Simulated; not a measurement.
Mg2Si in space group Pn-3m (No. 224; Mg on 4c, Si on 2a) under volume change, HSE06 (plane waves, PAW), scaled uniformly.

```tsv
V (Å³/atom)	E − E(relaxed) (meV/atom)	P (GPa)	gap on the k-mesh (eV)
29.589	27.8	3.28	0.83
30.564	11.7	2.02	0.87
31.540	2.8	0.94	0.85
32.515	0.0	0.00	0.78
33.491	2.5	-0.81	0.72
34.466	9.6	-1.51	0.66
35.442	20.7	-2.11	0.60
```

Question: What does a third-order Birch–Murnaghan fit give for V₀, B₀ and B′?

Answer: V₀ = 32.52 Å³/atom, B₀ = 29.0 GPa, B′ = 3.8.

A made-up cell: these elements were put on the sites of a structure type; neither database checked (COD, Materials Project) lists it. It is not the phase usual at ambient conditions (space group No. 225). The HSE06 relaxation kept the symmetry of its start; its stability against distortions is not shown here.

Potentials: the later of the program's two PAW sets.
